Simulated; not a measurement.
**Which starts lead to the lowest WSeS cell?**

These are results of an electronic-structure code, DFT PBE, scalar-relativistic, plane waves, PAW, not measurements. The screen uses 420 eV, coarse Γ-centred meshes (up to 0.6 Å⁻¹ on the start cell), Gaussian smearing of 0.15 eV, tolerances of 0.08 eV/Å and 0.8 GPa and 16 steps at most, with the symmetry of each start kept. No spin polarisation. Energies are free energies per atom, good to about 0.1 eV/atom between metallic cells, end volumes are rough, and groups of ends are read at 0.1 Å.

The candidates are structure types from databases with the species swapped, cells proposed by chemical analogy and random cells on Wyckoff sites, with guessed sizes. Not shown: 1 further candidate, unfinished, in doubt or set aside.

| # | made from | sites | V start (Å³/atom) |
| --- | --- | --- | --- |
| 1 | GeAsAu cell (C2) | W 4c; Se 4c; S 4c | 23.8 |
| 2 | random sites (Amm2) | W 2a; Se 2a; S 2b | 26.8 |
| 3 | LiHPd cell (P4/mmm) | W 1c; Se 1a; S 1d | 20.6 |
| 4 | random sites (C2/m) | W 2d; Se 2c; S 2b | 26.5 |
| 5 | random sites (P3m1) | W 1a; Se 1c; S 1c | 26.2 |
| 6 | GdHSe cell (P-6m2) | W 1a; Se 1c; S 1f | 18.8 |
| 7 | random sites (I4/mmm) | W 2a, 2b; Se 4e; S 4c | 26.9 |
| 8 | random sites (P4/mmm) | W 1a; Se 1b; S 1d | 23.3 |
| 9 | proposed by analogy (P-6m2) | W 1a, 1d; Se 2g; S 2h | 20.7 |
| 10 | random sites (P1) | W 1a; Se 1a; S 1a | 25.9 |
| 11 | SrHCl cell (P4/nmm) | W 2a; Se 2c; S 2c | 20.3 |
| 12 | random sites (C2/m) | W 2a; Se 2b; S 2d | 26.5 |
| 13 | random sites (Cmmm) | W 2c; Se 2b; S 2d | 25.8 |
| 14 | random sites (P-6m2) | W 1b, 1c; Se 1f, 1a; S 2i | 27.3 |
| 15 | random sites (C2/m) | W 2a; Se 2d; S 2c | 25.9 |
| 16 | random sites (Cmm2) | W 2a; Se 2b; S 2a | 22.2 |
| 17 | CoSbS cell (Pmn2_1) | W 2a; Se 2a; S 2a | 18.7 |
| 18 | proposed by analogy (P-3m1) | W 2d; Se 2d; S 2d | 20.7 |
| 19 | random sites (C2/m) | W 2b; Se 2a; S 2d | 24.9 |
| 20 | random sites (P4/mmm) | W 1c; Se 1d; S 1a | 27.4 |
| 21 | ErHSe cell (P-6m2) | W 1a; Se 1e; S 1d | 18.7 |
| 22 | KHS cell (P2_1/m) | W 2e; Se 2e; S 2e | 23.7 |
| 23 | random sites (P4/mmm) | W 1a; Se 1d; S 1b | 28.3 |
| 24 | AlReGe cell (I4mm) | W 2a; Se 2a; S 2a | 19.0 |
| 25 | BiTeCl cell (P6_3mc) | W 2b; Se 2a; S 2b | 25.4 |
| 26 | LaOF cell (R-3m) | W 6c; Se 6c; S 6c | 21.3 |
| 27 | random sites (P2/m) | W 1c; Se 1b; S 1e | 26.7 |
| 28 | random sites (P4/mmm) | W 1a; Se 1b; S 1c | 26.7 |
| 29 | proposed by analogy (R3m) | W 3a; Se 3a; S 3a | 20.7 |
| 30 | proposed by analogy (P6_3mc) | W 2b; Se 2b; S 2b | 20.7 |
| 31 | random sites (P3m1) | W 1a; Se 1b; S 1b | 25.9 |
| 32 | random sites (Amm2) | W 4e; Se 4d; S 4d | 27.7 |
| 33 | TmCoC cell (Pmmm) | W 1h; Se 1a; S 1f | 21.3 |
| 34 | BiTeI cell (P3m1) | W 1a; Se 1c; S 1b | 25.1 |
| 35 | proposed by analogy (Pmn2_1) | W 2a, 2a; Se 2a, 2a; S 2a, 2a | 21.7 |
| 36 | SmTiGe cell (I4/mmm) | W 4e; Se 4c; S 4e | 24.6 |
| 37 | random sites (Ima2) | W 4b; Se 4a; S 4b | 27.7 |

Question: What does the screen give?

Answer: The lowest end has space group P6_3mc (No. 186) and 22.2 Å³/atom; only candidate 30 reaches it. The lowest start before relaxing, candidate 30, is that one. 3 other ends lie within 0.1 eV/atom of it, so the top isn't resolved yet.

```
 #  E start (eV/atom)  E end (eV/atom)  end group  V end (Å³/atom)       finished  same end as
30               0.01             0.00     P6_3mc             22.2            yes            -
18               0.01             0.00      P-3m1             21.8            yes            -
 9               0.02             0.01      P-6m2             21.7            yes            -
29               0.03             0.02        R3m             21.4            yes            -
 5               3.17             0.15       P3m1             19.0  stopped early            -
31               4.34             0.15       P3m1             19.0  stopped early            5
35               0.31             0.16     Pmn2_1             22.0            yes            -
34               2.10             0.32       P3m1             21.4            yes            -
25               0.90             0.32     P6_3mc             21.1            yes            -
17               0.62             0.43     Pmn2_1             18.4            yes            -
24               1.46             0.45       I4mm             19.8            yes            -
11               1.07             0.50     P4/nmm             22.6            yes            -
22              16.14             0.52     P2_1/m             21.5  stopped early            -
10               2.56             0.57         P1             20.2            yes            -
 1               1.58             0.69         C2             21.6            yes            -
 2               3.36             0.78       Amm2             24.3            yes            -
28               2.68             0.80     P4/mmm             19.4            yes            -
13               2.02             0.84       Cmmm             19.8            yes            -
20               1.48             0.84     P4/mmm             19.7            yes            -
19               1.93             0.84       Cmmm             20.8            yes            -
16               2.18             0.84       Cmmm             20.9            yes           19
 3               1.04             0.85     P4/mmm             20.8            yes            -
 7              11.30             0.85     P4/mmm             19.7            yes           20
 4               2.09             0.87       Cmmm             20.8            yes           19
12               2.78             0.93       C2/m             20.3  stopped early            -
26               1.55             0.98       R-3m             20.1            yes            -
36               3.00             1.01     I4/mmm             21.3  stopped early            -
32               4.82             1.17       Amm2             24.3  stopped early            -
37               4.63             1.28       Ima2             34.8  stopped early            -
 6               1.68             1.36      P-6m2             17.1            yes            -
21               1.70             1.36      P-6m2             17.1            yes            6
15               2.84             1.40       C2/m             27.5            yes            -
27               6.32             1.68       P2/m             17.1  stopped early            -
14               2.55             1.76      P-6m2             22.4            yes            -
33               2.48             2.01       Pmmm             22.0            yes            -
23               2.70             2.15     P4/mmm             20.4            yes            -
 8               3.01             2.57     P4/mmm             21.0            yes            -
```

Energies count from the lowest end; groups are read at 0.1 Å. Cells stopped early, at the step cap or the time limit, are upper bounds. Ends are matched loosely, so a merged end can be a slightly distorted copy, and ends listed apart can be strained forms of one structure.

No dispersion correction is applied, so the spacing and binding between layers, chains or molecules are poorly described (P6_3mc, P-3m1, P-6m2, R3m), and this can change margins and order among such cells. Spin–orbit coupling, which can matter for W, is left out. The runs shown took about 22 CPU minutes on Arm Neoverse V2, a shared host. Some types were kept out of the candidates beforehand, so the set may lack a known form.
